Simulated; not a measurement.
Starting cell, MgS (rock salt):

```xyz
4
Lattice="0.0000 5.1292 5.1292 2.5646 0.0000 2.5646 2.5646 2.5646 0.0000" Properties=species:S:1:pos:R:3 pbc="T T T"
Mg     2.5646     2.5646     2.5646
Mg     2.5646     5.1292     5.1292
S      0.0000     0.0000     0.0000
S      2.5646     2.5646     5.1292
```

The atoms are displaced by Q × the pattern below (from a DFPT mode at L = (0.5, 0.0, 0.0), largest move 1; Q in Å), at fixed cell. (q is in reciprocal vectors of the primitive cell; the cell shown is doubled to hold the pattern.)

```tsv
atom	x	y	z
S3	0.577	-0.577	-0.577
S4	-0.577	0.577	0.577
```

Atoms not listed stay in place.

Method: LDA (plane waves to 420 eV, PAW, scalar-relativistic). k mesh 11×11×11 (Γ-centred), Fermi-Dirac smearing 0.05 eV. MgS was relaxed with its symmetry unable to fall. The relaxation of MgS began in Pnma and ended in this group.

At one point of the scan the forces (eV/Å) are:

```csv
atom,Fx,Fy,Fz
Mg1,0.000,0.000,0.000
Mg2,0.000,0.000,0.000
S3,-1.146,1.146,1.146
S4,1.146,-1.146,-1.146
```

Q: Which point is it?
A. Q = 0.187 Å
B. Q = 0.140 Å
C. Q = 0.233 Å
D. Q = 0.093 Å

A: A, Q = 0.187 Å

(A displaced cell: forces are minus the slopes of the energy, force constants its curvatures, and phonons follow from these.)
